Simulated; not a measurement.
Ga(MoS2)4 (space group F-43m)

```
Ga(MoS2)4
1.0
    0.00000     4.83270     4.83270
    4.83270     0.00000     4.83270
    4.83270     4.83270     0.00000
Ga Mo S
1 4 8
Cartesian
  7.24905   7.24905   7.24905
  1.42377   3.40893   3.40893
  1.42377   1.42377   1.42377
  3.40893   3.40893   1.42377
  3.40893   1.42377   3.40893
  5.94681   3.71859   5.94681
  8.56662   8.56662   8.56662
  5.93148   5.93148   8.56662
  8.56662   5.93148   5.93148
  5.93148   8.56662   5.93148
  5.94681   5.94681   3.71859
  3.71859   5.94681   5.94681
  3.71859   3.71859   3.71859
```

E(V) scan at fixed shape, V₀ the volume above. The atoms relax within the cell's symmetry.

Level of theory: PBEsol (plane waves to 420 eV, PAW, scalar-relativistic). k mesh 7×7×7 (Γ-centred), Fermi-Dirac smearing 0.05 eV. E stands for the smeared free energy. Stress and pressure are positive under compression. Ga(MoS2)4 is run without spin polarisation, though the real compound is a ferromagnet at low temperature, with its moments on Mo₄ clusters: the curve is that of the non-magnetic cubic state. Ga(MoS2)4 was relaxed with its symmetry unable to fall. The relaxation of Ga(MoS2)4 began in R3m and ended in this group. ΔE is measured from the relaxed starting cell. The last digit holds for this mesh only.

```tsv
V (Å³/atom)	ΔE (meV/atom)
14.586	203.1
15.049	132.7
15.512	80.0
15.975	withheld
16.438	17.8
16.901	4.2
17.364	0.0
17.827	3.8
18.290	14.3
18.753	30.6
19.216	51.6
19.679	76.6
20.143	105.1
```

Task: Fit a third-order Birch-Murnaghan form (E₀, V₀, B₀, B₀′ free) to the given rows and predict ΔE at V = 15.975.

Result: Least squares on the 12 given rows: ΔE = E₀ + (9V₀B₀/16)·y²·[2 + (B₀′ − 4)y], y = (V₀/V)^(2/3) − 1, with V₀ = 17.366 Å³/atom, B₀ = 102.5 GPa (160.2 GPa = 1 eV/Å³; the term in eV is multiplied by 1000), B₀′ = 5.10, E₀ = 0.12 meV/atom; root-mean-square residual 0.13 meV/atom. At 15.975 the fit gives 42.4 meV/atom; the calculation gives 42.4 meV/atom, the same to the digits shown. For the pressure the fit gives 10.6 GPa against the computed 10.6 GPa.

(A scan under strain: stresses follow from slopes of the energy per volume, elastic moduli from its curvatures.)
